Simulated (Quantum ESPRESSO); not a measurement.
# GeGaAl2O5N: convergence and cost over cutoff and k mesh

Simulated, not a measurement. The program is pw.x of Quantum ESPRESSO 7.5 (plane-wave density functional theory). The cell is made up: 10 atoms on a corundum lattice, with randomly drawn elements, strain and displacements, not relaxed. PseudoDojo standard norm-conserving files (v0.5 for PBE, v0.4.1 for LDA and PBEsol) set the functional; there is no spin polarisation, spin-orbit coupling or dispersion term, and the masses in the input are unused placeholders.

Input of the run in row 4:

```
&control calculation='scf', pseudo_dir='./dojo.nc.sr.pbe.v0_5.standard.upf', outdir='./o', disk_io='low', tprnfor=.true., tstress=.true. /
&system ibrav=0, nat=10, ntyp=5, nbnd=40, ecutwfc=84.00895049, nosym=.true., tot_charge=0,
 occupations='smearing', smearing='fd', degauss=0.0018374661
/
&electrons conv_thr=7.350e-09, electron_maxstep=60, /
ATOMIC_SPECIES
Al 1.0 Al.upf
Ga 1.0 Ga.upf
Ge 1.0 Ge.upf
N 1.0 N.upf
O 1.0 O.upf
CELL_PARAMETERS angstrom
2.5157 1.4448 4.4627
-2.5124 1.4095 4.4721
-0.029 -2.868 4.4718
ATOMIC_POSITIONS angstrom
Ge -0.0535 -0.082 4.6903
Ga -0.0738 -0.0351 2.0318
Al 0.0283 0.0223 8.7484
Al -0.1236 -0.0257 11.4222
O -0.9766 1.4547 7.9107
O -0.7669 -1.6588 7.7737
O 1.7868 0.0904 7.8371
O 0.8541 -1.3928 5.6672
O 0.7616 1.5645 5.5801
N -1.7871 -0.0964 5.5562
K_POINTS automatic
5 5 5 1 1 1
```

The same cell was run at these settings. Meshes are shifted by half a step, and differences are from the last row, which is itself not exact.

| cutoff (eV) | k mesh | k points solved | threshold (eV) | free energy less the last row's (eV) | pressure (GPa) | largest stress difference (GPa) | largest force difference (eV/Å) | iterations | wall time (s) | k-point pools | processor |
| --- | --- | --- | --- | --- | --- | --- | --- | --- | --- | --- | --- |
| 800 | 2 x 2 x 2 | 4 | 1e-04 | 2.408 | -37.50 | 35.86 | 0.076 | 8 | 10 | 4 | Intel Xeon, 2023 or later |
| 1143 | 1 x 1 x 1 | 1 | 1e-07 | -1.766 | -5.69 | 4.89 | 0.465 | 11 | 17 | 4 | Intel Xeon, 2023 or later |
| 725 | 5 x 5 x 5 | 63 | 1e-07 | 7.910 | -97.92 | 96.32 | 0.160 | 12 | 61 | 4 | Intel Xeon, 2023 or later |
| 1143 | 5 x 5 x 5 | 63 | 1e-07 | 0.003 | -1.87 | 0.02 | 0.000 | 12 | 112 | 4 | Intel Xeon, 2023 or later |
| 1437 | 7 x 7 x 7 | 172 | 1e-07 | 0.000 | -1.85 | 0.00 | 0.000 | 12 | 498 | 4 | Intel Xeon, 2023 or later |

Each pool is one process. Wall times include start-up and a band step at six k points, which weighs most on the coarsest meshes. The runs were on shared virtual cores whose load varied, so times are rough.